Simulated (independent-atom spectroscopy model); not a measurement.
# Angle-resolved photoemission from 4 nm Hf on SiC

Simulated: angle-resolved photoelectron peak ratio of a uniform film on a substrate, with effective attenuation lengths from TPP-2M inelastic mean free paths (nominal band gaps) corrected for elastic scattering by the single-scattering albedo, Dirac-Hartree-Slater cross sections, magic-angle geometry in the dipole approximation. Angles are from the surface normal. Film Hf (12.48 g/cm³) on SiC (3.21 g/cm³), photon energy 9251.7 eV, peaks Hf 3p3/2 (film) and Si 1s (substrate).

Attenuation lengths: 8.55 nm for the film peak in the film, 8.85 nm for the substrate peak in the film and 11.2 nm in the substrate.

The ratio is R = R∞·[1 − exp(−d/(L_f cos θ))]/exp(−d/(L_s cos θ)), with L_f and L_s the first two lengths and R∞ = 2.951 the ratio of the bulk signals, which holds the third.

| emission angle (°) | film/substrate ratio |
| --- | --- |
| 0 | 1.73 |
| 10 | 1.77 |
| 20 | 1.87 |
| 30 | 2.08 |
| 40 | 2.43 |
| 45 | 2.71 |
| 50 | 3.08 |
| 55 | 3.62 |
